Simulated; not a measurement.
According to plane-wave PAW PBEsol, AlB2 in the hexagonal phase (P6/mmm; Al on 1a, B on 2d) relaxes to a = 2.998 Å, c = 3.264 Å. Its formation energy from the elements is -68 meV/atom, with no fitted shifts.

Electronic character: metallic (no gap).

An equation-of-state fit gives a bulk modulus of 183 GPa. The relaxed-ion elastic constants in GPa are C11 = 572, C12 = 97.8, C13 = 6.3, C33 = 396, C44 = 45.3. The elastic constants imply a Debye temperature near 1010 K. The highest mode at Γ lies at 982 cm⁻¹.

The PBEsol relaxation kept the symmetry of its start; of distortions, only those at the zone centre were tested. As this level gives no gap, shear constants depend on the k-mesh and smearing (Fermi–Dirac, 0.1 eV here). As this level gives no gap, phonon frequencies hold no LO–TO term and depend on the k-mesh and smearing (Fermi–Dirac, 0.1 eV here). The references are the lowest solids computed at this level, not always the standard phases.

Potentials: the later of the program's two PAW sets.
